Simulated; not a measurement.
Input:

Input:
```yaml
crystal:
  lattice:
    - [-2.1077946483, 2.1077946483, 4.9501556736]
    - [2.1077946483, -2.1077946483, 4.9501556736]
    - [2.1077946483, 2.1077946483, -4.9501556736]
  atoms:
    - { symbol: Ca, position: [0.99992978, 0.99992978, 0.0] }
    - { symbol: Si, position: [0.4085420926, 0.4085420926, 0.0] }
    - { symbol: Si, position: [0.2592540009, 0.7592540009, 0.5] }
    - { symbol: Si, position: [0.7592540009, 0.2592540009, 0.5] }
    - { symbol: Ir, position: [0.6471401258, 0.6471401258, 0.0] }
kpoints:
  mp_grid: { grid: [14, 14, 14] }
basis: { xc_grid: 2 }
hamiltonian:
  xc: pbe
  pseudopotentials: { kind: paw }
scf:
  occupations: { method: gaussian, width: 0.05 }
checkpoint: { read: metal.run }
output: { write_density: true, elf: true, volumetric_format: npy }
```

Output (shortened):

```
Pseudopotential: Ca, paw, valence charge 10
Pseudopotential: Si, paw, valence charge 4
Pseudopotential: Ir, paw, valence charge 17
Functional definition: PBE
Crystal: 5 atoms, lattice volume = 87.970 Å³
Basis set: ecut = 420 eV, 1685 PW (Γ), exchange–correlation on 80×80×80 points (8 copies of the dense FFT grid, shifted against one another)
Bands: 30, of which v1, the nominal top of the filled ones, is band 20 counted from 1 (19 counted from 0)
Symmetry: 8 space group operations
Space group: I4mm (ITA 107), of the structure as read, at distance tolerance 4.4e-5 Å
k-points: 244 of 2744 (time reversal used)
Stability of the state it starts from, as read at its close in the unpolarized treatment …
iter 1 solved again at ethr=1.83e-6 eV; its pass at ethr=3.10e-3 eV (dr2=7.12e-4 eV) is discarded
SCF iter   1: F=—  HF=-15662.738270 eV  |F-HF|=—  |Δ(HF+E_count)|=         —  Δρ=1.16e-6  dr2=8.98e-10  ethr=1.83e-6  ⟨swp⟩=2.6  Hψ=54464  notcnv=0
preconditioner: auto → Kerker (q_TF=auto, 2.382 Å⁻¹)
SCF iter   2: F=—  HF=-15662.738278 eV  |F-HF|=—  |Δ(HF+E_count)|=   7.73e-6  Δρ=5.02e-7  dr2=1.25e-10  ethr=2.30e-12  ⟨swp⟩=6.8  Hψ=30588  notcnv=0
SCF iter   3: F=-15662.738278 eV  HF=-15662.738278 eV  |F-HF|=1.82e-11  |Δ(HF+E_count)|=  3.64e-12  Δρ=3.48e-7  dr2=6.79e-11  ethr=1.00e-12  ⟨swp⟩=1.0  Hψ=15636  notcnv=0
SCF 1 converged in 3 iterations: F = -15662.738278 eV  dr2 = 6.79e-11
SCF converged after 3 iterations
Free energy (F): -15662.738278 eV
Harris-Foulkes:  -15662.738278 eV  (|F-HF|=1.82e-11)
Internal energy: -15662.735805 eV  (E = F + TS)
E sigma→0 (E₀):  -15662.737041 eV
Entropy (-TS):   -0.002473 eV (-0.495 meV/atom)
Fermi energy:    11.354000 eV
--- Per-component energies (eV) ---
  E_band       = -345.678725
  E_kinetic    = 1027.239641
  E_local      = -2953.548970  (includes V_loc(G=0)·N_el)
  E_nonlocal   = 212.181388
  E_hartree    = 1144.188195
  E_xc         = -574.310911
  E_vxc        = -616.288363  (∫ρ·V_xc dr)
  E_paw        = -11619.536655  (= ΣΔE_a)
  E_vpaw       = -303.638811  (= ΣTr[D̂ρ^β])
  E_aug_tail   = 0.000088  (compensation charges beyond the density's cutoff)
  E_ewald      = -2898.948581
  E_smearing   = -0.002473  (= −TS)
  E_closure    = 0.000000  (closes the sum)
  Σ components = -15662.738278   (vs F -15662.738278, Δ=0.00e0)
  [band-id]    e_kinetic+e_local+e_nonlocal+2·e_hartree+e_vxc+e_vpaw+e_augmentation_tail = -345.678637   (vs E_band -345.678725, Δ=8.74e-5)
--- Band table (eV; the first three rows and the last of 244) ---
  k-point 0: bands = ["-80.5976", "-37.5571", "-37.5275", "-37.5275", "-29.1268", "-10.2254", "-10.1507", "-10.1507", "-0.4982", "4.7629", "5.0468", "6.3684", "6.3684", "7.2618", "8.6549", "8.8593", "9.0085", "10.2277", "10.2277", "11.9606", "11.9606", …
  k-point 1: bands = ["-80.5976", "-37.5571", "-37.5276", "-37.5276", "-29.1266", "-10.2248", "-10.1535", "-10.1528", "-0.4147", "4.7834", "4.8624", "6.2356", "6.4478", "7.3925", "8.5356", "8.7708", "9.1151", "10.3255", "10.3528", "11.5220", "11.7904", …
  k-point 2: bands = ["-80.5976", "-37.5570", "-37.5279", "-37.5279", "-29.1260", "-10.2232", "-10.1610", "-10.1586", "-0.1683", "4.4570", "4.8176", "6.0017", "6.6132", "7.6089", "8.1965", "8.6724", "9.2862", "10.2694", "10.6389", "10.9329", "11.5703", …
  k-point 243: bands = ["-80.5976", "-37.5572", "-37.5275", "-37.5275", "-29.1266", "-10.2365", "-10.1511", "-10.1511", "0.0732", "3.1201", "4.8454", "6.7480", "6.7480", "6.8533", "8.7106", "8.9430", "8.9430", "9.8440", "11.0562", "13.3773", "13.3773", …
```

Cost: around 90 core-seconds (rough) on shared cores.

The first step of the workflow began from a Materials Project structure, measured or hypothetical; the Crystallography Open Database copy checked does not list it. Its standing as an ambient phase is unchecked. The PBE relaxation kept the symmetry of its start; its stability against distortions is not shown here. The run is not spin-polarised. Spin–orbit coupling is left out wherever it is not named.

Potentials: the later of the program's two PAW sets.

The program is a plane-wave DFT code.
